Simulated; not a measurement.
BP:
Space group P6₄22 (No. 181); a = b = 3.260 Å, c = 6.940 Å, α = β = 90.00°, γ = 120.00°

| atom | site | symmetry | x | y | z |
|---|---|---|---|---|---|
| B | 3c | 222 | 0.5000 | 0.0000 | 0.0000 |
| P | 3d | 222 | 0.5000 | 0.0000 | 0.5000 |

Relaxed with PBEsol. PBEsol (plane waves, PAW) gives no gap.

### Question
What gap does HSE06 give on the same cell (PAW)?

### Answer
0.54 eV. The hybrid was solved on a coarser mesh and at special points; its gap is the smallest among all of these. On such a mesh it can open a false gap in a semimetal.

| k | v1 PBEsol | c1 PBEsol | v1 HSE06 | c1 HSE06 |
|---|---|---|---|---|
| Γ | 0.00 | 2.28 | 0.00 | 3.08 |
| A | -0.78 | 2.03 | … | … |
| K | -2.60 | 1.40 | … | … |
| H | -3.01 | 2.96 | … | … |
| M | -2.62 | -0.13 | -2.90 | 0.54 |
| L | -3.23 | 1.82 | … | … |

### Question
Top valence (v1) and lowest conduction level (c1) in eV from each method's valence maximum (which need not be a listed point): supply the withheld HSE06 values.

### Answer

- K, v1 HSE06: -2.84
- K, c1 HSE06: 2.18
- A, v1 HSE06: -0.86
- A, c1 HSE06: 2.87
- L, v1 HSE06: -3.47
- L, c1 HSE06: 2.59
- H, v1 HSE06: -3.22
- H, c1 HSE06: 3.81

Cost on shared cores: the PBEsol run (SCF on a 14×14×6 mesh, then bands and DOS) around 40 core-seconds (rough), the HSE06 run (SCF on 6×6×3, then a few points) roughly 60 core-seconds; the tasks are unlike.

Space group P6_422. The start of the workflow was typed in or built on a structure type; neither database checked (COD, Materials Project) lists it. It is not the phase usual at ambient conditions (space group No. 216). The cell was relaxed with PBEsol under the symmetry of its start; of distortions, only those at the zone centre were tested.

Potentials: the earlier of the program's two PAW sets. The files were generated under PBE; for other functionals the program regenerates the frozen cores, and for LDA and PBEsol the local potential too.
